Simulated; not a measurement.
BaTe, in the lowest among the structures calculated here: Fm-3m (No. 225), cF8, rock salt type; a = 6.941 Å, b = 6.941 Å, c = 6.941 Å, α = 90.00°, β = 90.00°, γ = 90.00°; Ba 4a (0.000, 0.000, 0.000); Te 4b (0.500, 0.500, 0.500). Level of theory: PBEsol (plane waves to 420 eV, PAW, scalar-relativistic). Element references, the lowest calculated here: Te (P3₁21), Ba (Im-3m).

Total energies (eV/atom, σ → 0; comparable only within this code, potentials and settings):

| phase | E (eV/atom) |
|---|---|
| BaTe (Fm-3m) | -6383.855 |
| Te (P3₁21) | -6901.513 |
| Ba (Im-3m) | -5862.610 |

Q: What is the formation energy of this Fm-3m form of BaTe from the elements?

A: E_f = -6383.855 − [1 × (-5862.610) + 1 × (-6901.513)] / 2 = -1.79 eV/atom (-3.6 eV per formula unit).

Static energies, no anion corrections, no zero-point energy. Values are rounded to 0.01 eV/atom. Spin-orbit coupling is missing from these energies, which matters for elements this heavy. The compounds carry no spin polarisation.
